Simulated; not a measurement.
Li₂Te (anti-fluorite, Fm-3m), plane-wave PAW PBEsol. The conduction-band minimum lies at X, with 3 equivalent valleys. Second derivatives d²E/dk² of the lowest band at one valley (eV·Å²), along Cartesian directions:

| direction | d²E/dk² |
|---|---|
| [100] | 12.72 |
| [010] | 26.58 |
| [001] | 26.58 |
| [110] | 19.65 |
| [101] | 19.65 |
| [011] | 26.56 |

Task: Find the principal effective masses, the density-of-states mass and the conductivity mass.

Result: Off-diagonal terms follow from H_xy = H[110] − (H_xx + H_yy)/2, and m*/mₑ = 7.620 eV·Å² over each eigenvalue: 0.29, 0.29, 0.60. One valley's DOS mass (m₁m₂m₃)^(1/3) = 0.37, conductivity mass 3/(Σ 1/mᵢ) = 0.35 mₑ.

Task: What effective density of states Nc follows at 300 K for parabolic valleys?

Result: Nc = 2.509e19 × 3 × (0.37)^(3/2) ≈ 1.7e19 cm⁻³.

Task: With the computed static dielectric constant 8.33 (mean of the diagonal), estimate a hydrogenic donor's binding energy and radius.

Result: E = 13.606 eV × 0.35/8.33² ≈ 69 meV; a = 0.529 Å × ε/m* ≈ 13 Å. Semilocal masses tend to be too small where the gap is.

Symmetry was held in the PBEsol relaxation; of distortions, only those at the zone centre were tested. Spin–orbit coupling is left out wherever it is not named.

Potentials: the later of the program's two PAW sets.
